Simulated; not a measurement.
LaAg: reading a single point

```
CELL_PARAMETERS angstrom
3.77895 0.00000 0.00000
0.00000 3.77895 0.00000
0.00000 0.00000 3.77895
ATOMIC_POSITIONS crystal
Ag 0.00000 0.00000 0.00000
La 0.50000 0.50000 0.50000
```

The numbers come from plane-wave PAW DFT: r2SCAN, no spin polarisation, 500 eV, 9×9×9 Γ-centred k points, fermi-dirac occupations (width 0.1 eV). Nothing was relaxed.

**Question.** Is there a gap?

**Answer.** It is a metal, with about 1.6 states/eV a cell as the mean within 0.25 eV of the Fermi level, mostly La d (67 %).

**Question.** Is it stable against the elements?

**Answer.** -0.26 eV an atom against the elements' usual phases (free molecules for gases, crystals otherwise, with no correction for O₂ or N₂), so it is bound against them; other compounds may still compete. Relaxing would lower it.

**Question.** What does the stress say?

**Answer.** The pressure is 1.7 GPa (compression positive), so with the atoms held at these fractions the cell would first expand.

**Question.** How is the charge shared?

**Answer.** Bader charges in e: La +1.30, Ag -1.30. In the mean La gives up most and Ag takes most.

Origin: a known structure type with other elements, at an estimated volume, so it need not be a known compound. Caveats: f levels without a U or exact exchange are poorly placed.

The run behind this (2 atoms in its input) took 9.6 s (wall time) on one thread (processor not recorded). The program was a development build.
